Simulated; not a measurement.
TiPbO₃:
```
TiPbO3
1.0
    3.83878     0.00000     0.00000
    0.00000     3.83878     0.00000
    0.00000     0.00000     4.78297
Ti Pb O
1 1 3
Direct
  0.50000   0.50000   0.59796
  0.00000   0.00000   0.15700
  0.00000   0.50000   0.48677
  0.50000   0.00000   0.48677
  0.50000   0.50000   0.96171
```

Relaxed with PBE. Special points in fractions of this cell's reciprocal vectors: Γ (0.000, 0.000, 0.000); X (0.000, 0.500, 0.000); M (0.500, 0.500, 0.000); Z (0.000, 0.000, 0.500); R (0.000, 0.500, 0.500); A (0.500, 0.500, 0.500).

**Question.** List the band energies nearest the valence-band maximum at these points for PBE in a plane-wave PAW code.

**Answer.** In eV from the valence-band maximum; about four levels below and three above (degenerate sets whole), none deeper than 8.9 eV; points with the same levels are listed once.

| k | below | above |
|---|---|---|
| Γ | -2.35 -2.15 -1.17 -1.17 | 1.98 3.85 3.85 |
| X | -2.45 -2.16 -2.14 0.00 | 2.89 3.20 3.44 |
| M | -2.78 -2.78 -2.43 -2.33 -0.37 | 2.83 3.27 3.34 3.34 |
| Z | -2.19 -1.32 -1.23 -1.23 | 1.98 2.73 4.03 4.03 |
| R | -2.39 -1.93 -1.39 -0.91 | 3.04 3.52 4.04 |
| A | -3.20 -1.22 -1.22 -0.37 | 2.99 2.99 3.66 |

Space group P4mm. Its axis ratio c/a = 1.25 departs by over 6 % from that of the usual cell of this phase: another minimum, or an error of the functional. The PBE relaxation kept the symmetry of its start; its stability against distortions is not shown here. The run is not spin-polarised. Scalar-relativistic: spin–orbit coupling is off unless named, which matters more the heavier the elements.

Potentials: the earlier of the program's two PAW sets.
